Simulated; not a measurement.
Question: Monolayer Be (flat triangular-type, P6/mmm in the vacuum cell, 1 atoms) is relaxed with plane-wave PAW r²SCAN+D4. What in-plane lattice constant results?

Answer: a = 2.132 Å.

Electronic character: metallic. Work function: 4.83 eV.

The layer was typed in or built on a layer type; whether it exists free-standing was not checked. It is flat by the symmetry kept. Symmetry was held in the r²SCAN+D4 relaxation; whether a distortion lowers the energy is not shown. The pairwise dispersion correction was not fitted to metals.

Potentials: the later of the program's two PAW sets.
